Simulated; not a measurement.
RbCaH3 (cubic perovskite, space group No. 221) at seven volumes, PBEsol (plane waves, PAW), scaled uniformly. One row is withheld.

```json
[
 {"V (Å³/atom)": "16.273", "P (GPa)": "2.90", "gap on the k-mesh (eV)": "2.93"},
 {"V (Å³/atom)": "16.810", "P (GPa)": "1.79", "gap on the k-mesh (eV)": "2.97"},
 {"V (Å³/atom)": "17.346", "P (GPa)": "?", "gap on the k-mesh (eV)": "?"},
 {"V (Å³/atom)": "17.883", "P (GPa)": "-0.01", "gap on the k-mesh (eV)": "3.05"},
 {"V (Å³/atom)": "18.419", "P (GPa)": "-0.73", "gap on the k-mesh (eV)": "3.07"},
 {"V (Å³/atom)": "18.956", "P (GPa)": "-1.35", "gap on the k-mesh (eV)": "3.10"},
 {"V (Å³/atom)": "19.492", "P (GPa)": "-1.90", "gap on the k-mesh (eV)": "3.12"}
]
```

Question: Fit the shown pressures and predict the withheld one.

Answer: P = (3/2)B₀(x^(7/2) − x^(5/2))[1 + (3/4)(B′ − 4)(x − 1)] with x = (V₀/V)^(2/3). Least squares on the six rows gives V₀ = 17.878 Å³/atom, B₀ = 25.8 GPa, B′ = 3.77. At V = 17.346, x = 1.0203 and P = 0.83 GPa. The run itself gave 0.83 GPa.

Question: Do the same for the gap.

Answer: A parabola in y = ln(V/V₀) gives E_g = 3.04 + (1.0)y + (-2)y² eV; at y = -0.0302 that is 3.01 eV. The run gave 3.01 eV.

Space group Pm-3m (cubic perovskite). The first step of the workflow began from a Materials Project structure, measured or hypothetical; the Crystallography Open Database files this formula in space group No. 221, but the cells were not matched. Its standing as an ambient phase is unchecked. The cell was relaxed with PBEsol under the symmetry of its start; whether a distortion lowers the energy is not shown. Scalar-relativistic: spin–orbit coupling is off unless named, which matters more the heavier the elements.

Potentials: the later of the program's two PAW sets.
